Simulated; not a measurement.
EuCuO$_{2}$ in space group R-3m (No. 166; Cu on 3a, Eu on 3b, O on 6c), the unnamed program at the PBE level (PAW), all energies at zero smearing, with the estimated change up to a 700 eV cutoff added, with one set of potentials and settings (totals compare only within such a set). Cell of 4 atoms (1 Cu, 1 Eu, 2 O): -16529.613 eV.

```csv
element,reference phase,E (eV/atom)
Cu,"Fm-3m, 1 atoms in the cell",-6625.1757
Eu,"Cmcm, 2 atoms in the cell, spin-polarised",-8766.4964
O,"C2/m, 4 atoms in the cell, spin-polarised",-565.0000
```

Formation energy per atom, worked out: (-16529.613 − 1×(-6625.1757) − 1×(-8766.4964) − 2×(-565.0000))/4 = -1.985 eV/atom (-192 kJ per mol of atoms), at 0 K, without zero-point energy or fitted corrections.

The workflow started from an entry of the Crystallography Open Database (COD). Its standing as an ambient phase is unchecked. The PBE relaxation kept the symmetry of its start; its stability against distortions is not shown here. Spin order of the final state: ferromagnetic, chosen from 4 collinear starts compared on coarse meshes (ties went to the first, and starts can fall back to one state), not a proven ground state. The 4f shell is in the valence, and the state reached may lie above the lowest one. No Hubbard U is applied. The references are the lowest solids computed at this level, not always the standard phases (solids in place of the gases). Scalar-relativistic: spin–orbit coupling is off unless named, which matters more the heavier the elements.

Potentials: the later of the program's two PAW sets.
